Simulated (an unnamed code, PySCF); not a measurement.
**SSi (SMILES [Si]=S): values from several kinds of calculation**

**Molecular properties.** Dipole moment: 2.03 D (CAM-B3LYP/def2-TZVPD, PySCF) [1]. Dipole moment: 1.61 D (PBE/def2-TZVPD, PySCF) [1]. Dipole moment: 1.64 D (r2SCAN/def2-TZVPD, PySCF) [1]. Highest occupied level: -9.36 eV (CAM-B3LYP/def2-TZVPD, PySCF) [1]. Highest occupied level: -6.97 eV (PBE/def2-TZVPD, PySCF) [1]. Highest occupied level: -7.20 eV (r2SCAN/def2-TZVPD, PySCF) [1]. Mean static polarisability: 49.9 bohr³ (CAM-B3LYP/def2-TZVPD, PySCF) [1]. Mean static polarisability: 51.1 bohr³ (PBE/def2-TZVPD, PySCF) [1]. Mean static polarisability: 50.1 bohr³ (r2SCAN/def2-TZVPD, PySCF) [1]. Orbital gap: 8.00 eV (CAM-B3LYP/def2-TZVPD, PySCF) [1]. Orbital gap: 3.77 eV (PBE/def2-TZVPD, PySCF) [1]. Orbital gap: 4.10 eV (r2SCAN/def2-TZVPD, PySCF) [1]. Atomisation energy De: 147.1 kcal/mol (CCSD(T)/CBS(cc-pV(Q+d)Z,cc-pV(5+d)Z), the unnamed code) [2]. Vertical electron affinity (to the doublet; negative means unbound): 0.43 eV (CCSD(T)/CBS(aug-cc-pV(T+d)Z,aug-cc-pV(Q+d)Z), the unnamed code) [2].

[1] gas phase, geometry PBE-D3(BJ)/def2-TZVPD. [2] geometry B3LYP-D3(BJ)/def2-TZVP (unnamed code). Frozen core, no spin-orbit coupling.

Levels differ between rows, so values are not all on one footing.
